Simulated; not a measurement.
CaF$_{2}$ (fluorite, space group No. 225) under volume change, LDA (plane waves, PAW), scaled uniformly.

```tsv
V (Å³/atom)	E − E(relaxed) (meV/atom)	P (GPa)	gap on the k-mesh (eV)
11.454	38.4	11.84	8.01
11.831	16.0	7.21	7.79
12.209	[?]	[?]	[?]
12.586	0.0	-0.01	7.40
12.964	3.4	-2.81	7.22
13.342	[?]	[?]	[?]
13.719	27.6	-7.18	6.88
```

Problem. Complete the blanks.

Solution. 
- 12.209, E − E(relaxed) (meV/atom): 3.8
- 12.209, P (GPa): 3.30
- 12.209, gap on the k-mesh (eV): 7.59
- 13.342, E − E(relaxed) (meV/atom): 12.9
- 13.342, P (GPa): -5.18
- 13.342, gap on the k-mesh (eV): 7.04

Problem. What does a third-order Birch–Murnaghan fit give for V₀, B₀ and B′?

Solution. V₀ = 12.59 Å³/atom, B₀ = 101 GPa, B′ = 4.6.

Problem. How does the gap respond to pressure near equilibrium?

Solution. dE_g/d ln V ≈ -6.2 eV, so dE_g/dP = −(dE_g/d ln V)/B₀ ≈ 62 meV/GPa (for the gap sampled on this mesh).

Space group Fm-3m (fluorite). The LDA relaxation kept the symmetry of its start.

Potentials: the earlier of the program's two PAW sets. The files were generated under PBE; for other functionals the program regenerates the frozen cores, and for LDA and PBEsol the local potential too.
